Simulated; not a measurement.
Interlayer sliding in a free bilayer taken from bulk BN (h-BN type, space group P6_3/mmc): the upper half of the atoms below is shifted in the plane.

```xyz
4
Lattice="2.5064 0.0000 0.0000 1.2532 2.1706 0.0000 0.0000 0.0000 18.3069" Properties=species:S:1:pos:R:3 pbc="T T T"
B      2.5064     1.4471     7.4724
N      1.2532     0.7235     7.4707
B      1.2532     0.7235    10.8345
N      2.5064     1.4471    10.8362
```

In-plane vectors a = (2.506, 0.000) Å, b = (1.253, 2.171) Å, area 5.44 Å². The shift is s times the vector a (length 2.506 Å), so s = 1 restores the start. Atoms relax along the normal only. γ = [E(shift) − E(0)] / area.

Computed with PBE-D3(BJ) (plane waves to 420 eV, PAW, scalar-relativistic). k mesh 15×15×1 (Γ-centred), Fermi-Dirac smearing 0.05 eV. Energies are extrapolated to zero smearing. BN was relaxed with its symmetry unable to fall. γ is measured from zero shift.

| s | γ (mJ/m²) |
|---|---|
| 0.000 | 0.0 |
| 0.083 | 2.6 |
| 0.167 | 9.0 |
| 0.250 | 17.3 |
| 0.333 | 24.7 |
| 0.417 | withheld |
| 0.500 | 31.5 |
| 0.583 | withheld |
| 0.667 | 24.7 |
| 0.750 | 17.3 |
| 0.833 | 9.0 |
| 0.917 | 2.6 |

### Question
Fit a Fourier form (three harmonics of 1 − cos and sin) to the given rows and predict γ at s = 0.417.

### Answer
Least squares on the 10 given rows: γ = (15.72)·[1 − cos(2πs)] + (0.76)·[1 − cos(4πs)], in mJ/m²; root-mean-square residual 0.06 mJ/m². At 0.417 the fit gives 29.7 mJ/m²; the calculation gives 30.2 mJ/m², so the interpolation is off by -0.5 (-1.7 %). 

(The slope of γ gives the shear force per area between the displaced halves; near zero shift its curvature is an elastic stiffness.)
